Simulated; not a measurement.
A geometry of FeNi away from equilibrium: the start of the relaxation of a relaxed FeNi cell with every coordinate shifted by Gaussian noise of σ = 0.1 Å. Method: PBEsol (plane waves to 420 eV, PAW, scalar-relativistic). Γ-centred k-mesh 13×13×9 on the run's cell (coarser than for final values), Fermi–Dirac smearing 0.05 eV.

```xyz
2
Lattice="2.4674 0.0000 0.0000 0.0000 2.4674 0.0000 0.0000 0.0000 3.5340" Properties=species:S:1:pos:R:3 pbc="T T T"
Fe    -0.0082    -0.0935     0.0322
Ni     1.2456     1.2166     1.9046
```
Spin-polarised start, with parallel moments on Fe.

### Question
Give the Cartesian forces on all atoms (eV/Å).

### Answer
```csv
atom,Fx,Fy,Fz
Fe1,0.10,0.39,1.04
Ni2,-0.10,-0.39,-1.04
```

### Question
What is the pressure?

### Answer
+1.6 GPa, compression positive.

### Question
How much energy per atom can still be gained by relaxing?

### Answer
0.03 eV/atom; the path ends in P4/mmm (No. 123) (AFLOW prototype AB_tP2_123_a_d (L1_0, as in CuAu)).

Spin state reached: ferromagnetic (net 1.57 μB/atom), from parallel starting moments; other spin orders were not run from this start.

The cell that was disturbed is our relaxation of an entry of Materials Project.
